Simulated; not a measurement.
The start is a database structure of Mg(AlC)2 (Materials Project). The structure is fully relaxed (lattice and positions, P = 0) with PBE (plane waves to 420 eV, PAW, scalar-relativistic). The first steps use a coarse 8×8×4 k-mesh.

Starting cell:
```yaml
crystal:
  lattice:
    - [3.39065, 0.00000, 0.00000]
    - [-1.69532, 2.93639, 0.00000]
    - [0.00000, 0.00000, 5.82372]
  atoms:
    - { symbol: Mg, position: [0.00000, 0.00000, 0.00000] }
    - { symbol: Al, position: [0.66667, 0.33333, 0.35001] }
    - { symbol: Al, position: [0.33333, 0.66667, 0.64999] }
    - { symbol: C, position: [0.33333, 0.66667, 0.27008] }
    - { symbol: C, position: [0.66667, 0.33333, 0.72992] }
```

Task: How do the shortest distances between atoms change?

Result: The closest pairs of elements (up to four, under 3.6 Å), start → end: Al–C 2.01 → 2.01 Å; C–Mg 2.51 → 2.51 Å; Al–Al 2.62 → 2.62 Å; Al–Mg 2.83 → 2.83 Å.

Task: Give the final cell and atomic positions.

Result: 
Space group P-3m1 (No. 164); a = b = 3.3911 Å, c = 5.8251 Å, α = β = 90.00°, γ = 120.00°

| atom | site | symmetry | x | y | z |
|---|---|---|---|---|---|
| Mg | 1a | -3m. | 0.0000 | 0.0000 | 0.0000 |
| Al | 2d | 3m. | 0.6667 | 0.3333 | 0.3501 |
| C | 2d | 3m. | 0.3333 | 0.6667 | 0.2701 |

The space group stays P-3m1 (No. 164) (the run could not lower it), with 5 atoms in the primitive cell. Final values are on a 11×11×6 k-mesh of the relaxed cell. No spin polarisation in the result.

The run could not lose the symmetry of its start; a randomly shaken copy of 5 atoms returns to this structure.

The relaxation started from an entry of Materials Project.
